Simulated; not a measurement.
Ti (bcc (W type)), relaxed and computed with several functionals (plane waves, PAW).

| functional | a (Å) | B₀ by P(V) fit (GPa) |
|---|---|---|
| PBEsol | ? | ? |
| r²SCAN | 3.252 | 111 |
| LDA | 3.165 | 119 |

Task: Some entries are withheld; supply them.

Result: 
- PBEsol, a (Å): 3.210
- PBEsol, B₀ by P(V) fit (GPa): 113

Not the usual ambient phase: Ti, bcc (W type). Unstable at this level: Ti, bcc (W type) with PBEsol; Ti, bcc (W type) with r²SCAN; Ti, bcc (W type) with LDA. All cells were relaxed under the symmetry of their starts (and spin orders); stability against distortions was not tested throughout. Named crystals with no word on spin ran without spin polarisation.

Potentials: the earlier of the program's two PAW sets. The files were generated under PBE; for other functionals the program regenerates the frozen cores, and for LDA and PBEsol the local potential too.

The program is a plane-wave DFT code.
